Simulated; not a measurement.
The relaxed structure here is a generated cell of Sn: the first start was made by placing the elements on the sites of a structure type, and the end was not matched to a known phase here, so it may be hypothetical. Known forms of Sn include space group No. 141, 227.

One stationary structure of Sn. Calculation: r2SCAN (plane waves to 500 eV, PAW, scalar-relativistic).

```cif
data_Sn
_chemical_formula_sum 'Sn1'
_space_group_name_H-M_alt 'P 1'
_space_group_IT_number 1
_cell_length_a 3.23266
_cell_length_b 3.23266
_cell_length_c 3.04859
_cell_angle_alpha 90.000
_cell_angle_beta 90.000
_cell_angle_gamma 120.000
loop_
_space_group_symop_operation_xyz
  'x, y, z'
loop_
_atom_site_label
_atom_site_type_symbol
_atom_site_fract_x
_atom_site_fract_y
_atom_site_fract_z
_atom_site_occupancy
Sn1 Sn 0.00000 0.00000 0.50000 1
```

### Question
Determine the symmetry and give the standard cell with its independent sites.

### Answer
Space group P6/mmm (No. 191); a = b = 3.2327 Å, c = 3.0486 Å, α = β = 90.00°, γ = 120.00°

```csv
atom,site,symmetry,x,y,z
Sn,1b,6/mmm,0.0000,0.0000,0.5000
```

This is the AFLOW prototype A_hP1_191_a (A_f, as in Sn).

### Question
Give the shortest distances between elements (the closest pairs, up to four, under 3.6 Å).

### Answer
Sn–Sn 3.05 Å.

```yaml
volume_per_atom: 27.59 Å³
band_gap: zero (metallic)
Density of states at the Fermi level: about 0.40 states/eV/atom (0.05 eV Fermi–Dirac broadening, 17×17×15 k-mesh)
```

No spin polarisation in the result.

The run could not lose the symmetry of its start; a randomly shaken copy of 2 atoms returns to this structure.
